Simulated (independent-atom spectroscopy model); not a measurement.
X-ray reflectivity of Sc / Si

Simulated: specular X-ray reflectivity by Parratt recursion with Névot-Croce roughness and Henke factors; no beam divergence or background; θ is the grazing angle of incidence, not 2θ. Photon energy 17479.3 eV; layers from the top.

```
layer  density (g/cm³)  thickness (nm)  roughness of its top (nm)
   Sc              2.8            3.41                        0.2
   Si             2.33       substrate                       0.87
```

```csv
θ (°),log₁₀ R
0.1,-0.03
0.15,-1.54
0.2,-2.11
0.25,-2.51
0.3,-2.84
0.35,-3.14
0.4,-3.42
0.45,-3.67
0.5,-3.89
0.55,-4.08
0.6,-4.25
0.65,-4.39
0.7,-4.52
0.75,-4.64
0.8,-4.76
0.85,-4.88
0.9,-5.00
0.95,-5.11
1,-5.22
1.05,-5.32
1.1,-5.42
1.15,-5.52
1.2,-5.61
1.25,-5.70
1.3,-5.79
1.35,-5.88
1.4,-5.96
1.45,-6.05
1.5,-6.13
1.55,-6.22
1.6,-6.30
1.65,-6.38
1.7,-6.46
1.75,-6.54
1.8,-6.61
1.85,-6.69
1.9,-6.77
1.95,-6.85
2,-6.92
2.05,-7.00
2.1,-7.08
2.15,-7.15
2.2,-7.23
2.25,-7.31
2.3,-7.38
2.35,-7.46
2.4,-7.53
2.45,-7.61
2.5,-7.69
2.55,-7.76
2.6,-7.84
2.65,-7.91
2.7,-7.99
2.75,-8.07
2.8,-8.15
2.85,-8.22
2.9,-8.30
2.95,-8.38
3,-8.46
3.05,-8.54
```

The reflectivity stays below one half from 0.15° on. Away from its ends the grid shows no minima deeper than 0.02 in log₁₀ R, and log₁₀ R is -8.5 at 3.05°.
